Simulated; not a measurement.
Input file for the program:

Input:
```yaml
crystal:
  lattice:
    - [0.0, 3.0074693208, 3.0074693208]
    - [3.0074693208, 0.0, 3.0074693208]
    - [3.0074693208, 3.0074693208, 0.0]
  atoms:
    - { symbol: Se, position: [0.0, 0.0, 0.0] }
    - { symbol: Sn, position: [0.5, 0.5, 0.5] }
kpoints:
  mp_grid: { grid: [12, 12, 12] }
  band_path:
    path:
      - [[0.0, 0.0, 0.0], [0.5, 0.0, 0.5], [0.625, 0.25, 0.625]]  # Γ-X-U
      - [[0.375, 0.375, 0.75], [0.0, 0.0, 0.0], [0.5, 0.5, 0.5], [0.5, 0.25, 0.75], [0.5, 0.0, 0.5]]  # K-Γ-L-W-X
    npoints: 18
hamiltonian:
  xc: r2scan
  pseudopotentials: { kind: paw }
scf:
  n_extra_bands: 8
  convergence: { dr2_threshold: 0.0000000001 }
  occupations: { method: gaussian, width: 0.05 }
checkpoint: { write: metal.run }
output:
  forces: true
  stress: true
  eigenvalues: true
  cutoff_correction: 700 eV
  dos:
    e_range: [-15.0, 12.0]
    de: 0.05
    nscf_kmesh: { grid: [18, 18, 18] }
    projected: { site_lists: { cell: [Se, Sn] } }
```

Output (shortened):

```
Pseudopotential: Se, paw, valence charge 16
Pseudopotential: Sn, paw, valence charge 14
Functional definition: r2SCAN
Crystal: 2 atoms, lattice volume = 54.404 Å³
Basis set: ecut = 500 eV, 1411 PW (Γ), exchange–correlation on 128×128×128 points (64 copies of the dense FFT grid, shifted against one another)
Bands: 23, of which v1, the nominal top of the filled ones, is band 15 counted from 1 (14 counted from 0)
Symmetry: 48 space group operations
Space group: Fm-3m (ITA 225), of the structure as read, at distance tolerance 3.8e-5 Å
k-points: 72 of 1728
SCF iter   1: F=—  HF=-11517.577645 eV  |F-HF|=—  |Δ(HF+E_count)|=         —  Δρ=4.59e-3  dr2=1.57e-2  dr2_τ=2.14e-3  ethr=1.77e-3  ⟨swp⟩=6.2  Hψ=8195  notcnv=0  defer=5
preconditioner: auto → none
SCF iter   2: F=—  HF=-11517.583923 eV  |F-HF|=—  |Δ(HF+E_count)|=   6.28e-3  Δρ=1.71e-3  dr2=1.08e-3  dr2_τ=2.02e-4  ethr=5.23e-5  ⟨swp⟩=2.9  Hψ=3637  notcnv=0  defer=229
SCF iter   3: F=—  HF=-11517.584025 eV  |F-HF|=—  |Δ(HF+E_count)|=   1.01e-4  Δρ=7.41e-4  dr2=2.69e-4  dr2_τ=5.96e-6  ethr=3.62e-6  ⟨swp⟩=2.3  Hψ=2379  notcnv=0  defer=229
SCF iter   4: F=—  HF=-11517.584075 eV  |F-HF|=—  |Δ(HF+E_count)|=   5.08e-5  Δρ=1.74e-4  dr2=2.24e-5  dr2_τ=7.25e-7  ethr=8.96e-7  ⟨swp⟩=2.0  Hψ=1761  notcnv=0  defer=229
SCF iter   5: F=—  HF=-11517.584068 eV  |F-HF|=—  |Δ(HF+E_count)|=   7.89e-6  Δρ=2.87e-5  dr2=3.31e-7  dr2_τ=8.87e-9  ethr=7.47e-8  ⟨swp⟩=2.8  Hψ=2194  notcnv=0  defer=229
SCF iter   6: F=—  HF=-11517.584069 eV  |F-HF|=—  |Δ(HF+E_count)|=   1.05e-6  Δρ=6.62e-6  dr2=2.81e-8  dr2_τ=4.00e-10  ethr=1.10e-9  ⟨swp⟩=2.1  Hψ=1838  notcnv=0  defer=229
SCF iter   7: F=—  HF=-11517.584069 eV  |F-HF|=—  |Δ(HF+E_count)|=   1.23e-8  Δρ=3.00e-6  dr2=7.27e-9  dr2_τ=1.74e-10  ethr=9.37e-11  ⟨swp⟩=2.0  Hψ=2507  notcnv=0  defer=229
SCF iter   8: F=—  HF=-11517.584069 eV  |F-HF|=—  |Δ(HF+E_count)|=   2.46e-9  Δρ=1.01e-6  dr2=7.56e-10  dr2_τ=2.12e-12  ethr=2.42e-11  ⟨swp⟩=2.9  Hψ=2411  notcnv=0  defer=229
SCF iter   9: F=-11517.584069 eV  HF=-11517.584069 eV  |F-HF|=1.46e-11  |Δ(HF+E_count)|=  3.53e-10  Δρ=1.62e-7  dr2=1.95e-11  dr2_τ=6.81e-14  ethr=1.00e-12  ⟨swp⟩=9.7  Hψ=7935  notcnv=0
SCF 1 converged in 9 iterations: F = -11517.584069 eV  dr2 = 1.95e-11
NSCF: frozen V_eff on 110 k-points
NSCF: frozen V_eff on 195 k-points
SCF converged after 9 iterations
Free energy (F): -11517.584069 eV
Harris-Foulkes:  -11517.584069 eV  (|F-HF|=1.46e-11)
Internal energy: -11517.584069 eV  (E = F + TS)
E sigma→0 (E₀):  -11517.584069 eV
Estimated correction to a cutoff of 700 eV: -0.000777 eV
Fermi energy:    9.423687 eV
--- Per-component energies (eV) ---
  E_band       = -497.576899
  E_kinetic    = 303.212688
  E_local      = -3321.484761  (includes V_loc(G=0)·N_el)
  E_nonlocal   = -628.678422
  E_hartree    = 1749.480755
  E_xc         = -474.165683
  E_vxc        = -211.245557  (∫ρ·V_xc dr)
  E_paw        = -6079.956111  (= ΣΔE_a)
  E_vpaw       = -150.109160  (= ΣTr[D̂ρ^β])
  E_aug_tail   = -0.000210  (compensation charges beyond the density's cutoff)
  E_vtau       = 11.766982  (kinetic-family band-sum trace: ∫τ·v_τ [+ j·A + Jᵃ·Aᵃ] dr)
  E_ewald      = -3064.962876
  E_core_change = -1.029450  (= ΣΔE_core)
  E_smearing   =  0.000000  (= −TS)
  E_closure    =  0.000000  (closes the sum)
  Σ components = -11517.584069   (vs F -11517.584069, Δ=0.00e0)
  [band-id]    e_kinetic+e_local+e_nonlocal+2·e_hartree+e_vxc+e_vpaw+e_augmentation_tail+e_vtau = -497.576928   (vs E_band -497.576899, Δ=-2.92e-5)
--- Forces (eV/Å), atoms counted from 1 ---
  atom   1  Se     0.00000000     0.00000000     0.00000000
  atom   2  Sn     0.00000000     0.00000000     0.00000000
  max |Σ_I F_I| component: 0.0 eV/Å
--- Stress (GPa, compression-positive) ---
        0.139068       0.000000       0.000000
        0.000000       0.139068       0.000000
        0.000000       0.000000       0.139068
  P = ⅓ Tr σ = 0.1391 GPa (1.391 kbar)
--- Band table (eV; the first three rows and the last of 72) ---
  k-point 0: bands = ["-39.5465", "-39.5465", "-39.5434", "-39.5434", "-39.5434", "-13.3731", "-13.3731", "-13.3731", "-13.3694", "-13.3694", "-5.4926", "4.0050", "6.5976", "6.5976", "6.5976", "13.6099", "13.6099", "13.6099", "15.2837", "15.2837", "15.2837", …
  k-point 1: bands = ["-39.5465", "-39.5465", "-39.5434", "-39.5434", "-39.5434", "-13.3730", "-13.3726", "-13.3726", "-13.3697", "-13.3697", "-5.4409", "3.6561", "6.6077", "6.6077", "6.8936", "13.1585", "13.2142", "13.2142", "15.2725", "15.4630", "15.4630", …
  k-point 2: bands = ["-39.5465", "-39.5465", "-39.5434", "-39.5433", "-39.5433", "-13.3729", "-13.3729", "-13.3725", "-13.3686", "-13.3686", "-5.2922", "2.9102", "6.6398", "6.6398", "7.4837", "12.2841", "12.4228", "12.4228", "15.3055", "15.9325", "15.9325", …
  k-point 71: bands = ["-39.5466", "-39.5465", "-39.5433", "-39.5433", "-39.5432", "-13.3923", "-13.3691", "-13.3676", "-13.3676", "-13.3552", "-4.1812", "1.8787", "4.0566", "4.0566", "8.1294", "10.6870", "14.1283", "14.1283", "16.6873", "16.6873", "20.9092", …
```

Cost: around 40 core-seconds (rough) on shared cores.

A made-up cell: these elements were put on the sites of a structure type; the Crystallography Open Database files this formula in space group No. 225, but the cells were not matched. It is not the phase usual at ambient conditions (space group No. 62). Symmetry was held in the r²SCAN relaxation; its stability against distortions is not shown here. Spin–orbit coupling is left out wherever it is not named.

Potentials: the later of the program's two PAW sets.

The program is a plane-wave DFT code.
